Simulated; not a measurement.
LaFeAsO (space group P4/nmm)

```yaml
crystal:
  lattice:
    - [3.96641, 0.00000, 0.00000]
    - [0.00000, 3.96641, 0.00000]
    - [0.00000, 0.00000, 8.47636]
  atoms:
    - { symbol: La, position: [0.00000, 0.50000, 0.14689] }
    - { symbol: La, position: [0.50000, 0.00000, 0.85311] }
    - { symbol: Fe, position: [0.00000, 0.00000, 0.50000] }
    - { symbol: Fe, position: [0.50000, 0.50000, 0.50000] }
    - { symbol: As, position: [0.00000, 0.50000, 0.63898] }
    - { symbol: As, position: [0.50000, 0.00000, 0.36102] }
    - { symbol: O, position: [0.00000, 0.00000, 0.00000] }
    - { symbol: O, position: [0.50000, 0.50000, 0.00000] }
```

The slice is a (010) plane (indices of the conventional cell) through the point (0.000, 0.000, 0.000) (fractional), spanned by u = [100] and v = [001] in vectors of this cell: u (3.97 Å) and v (8.48 Å, at 90° to u). It covers one period; positions are fractions (u, v).

Method: PBEsol (plane waves to 420 eV, PAW, scalar-relativistic). k mesh 10×10×5. These are valence fields of a PAW run, semicore shells included where kept as valence: close to a nucleus they are smooth pseudo fields. LaFeAsO is run without spin polarisation and with no Hubbard U. LaFeAsO was relaxed with its symmetry unable to fall. The relaxation of LaFeAsO began in P2_1/c and ended in this group.

Q: Predict the map of the electrostatic potential energy of an electron, from the cell's mean on the slice.

A: 
```
|xxxxxxxx0000xxxx0000xxxxxx|
|xxxxxx00xxxxxxxxxxxx00xxxx|
|xxxx3300xxxxxxxxxxxx0033xx|
|88661100xxxxxxxxxxxx001166|
|77661100xxxxxxxxxxxx001166|
|77663300xxxxxxxxxxxx003366|
|8877551100xxxxxxxx00115577|
|88887755110000000011557788|
|88888877664433334466778888|
|66667788888877778888887766|
|xxxx33668899999999886633xx|
|xxxxxx3388999999998833xxxx|
|xxxxxxxx668888888866xxxxxx|
|xxxxxxxx445544445544xxxxxx|
|xxxxxxxx00xxxxxxxx00xxxxxx|
|xxxxxx00xxxxxxxxxxxx00xxxx|
|xxxx1100xxxxxxxxxxxx0011xx|
|66665500xxxxxxxxxxxx005566|
|88887711xxxxxxxxxxxx117788|
|88887744xxxxxxxxxxxx447788|
|888888774400xxxx0044778888|
|77778888776655556677888877|
|77778888889999999988888877|
|88888899999999999999998888|
|xxxx99999999999999999999xx|
|xxxxxx9999888888889999xxxx|
|xxxxxxxx776655556677xxxxxx|
|xxxxxxxx440000000044xxxxxx|
```
Scale: ten equal steps from 1.00 (start of '0') to 9.45 (end of '9'), in the order '0123456789'. Values: electrostatic potential energy of an electron, from the cell's mean, in eV. The map has 13 points along u (two characters each, u = 0 at the left) and 28 along v (v = 0 in the bottom row). Points within 1 Å of a nucleus are blanked (x), as the pseudised field means little there. Values under 1 eV are set to 1. The zero, the cell's mean, hangs on the PAW cores.
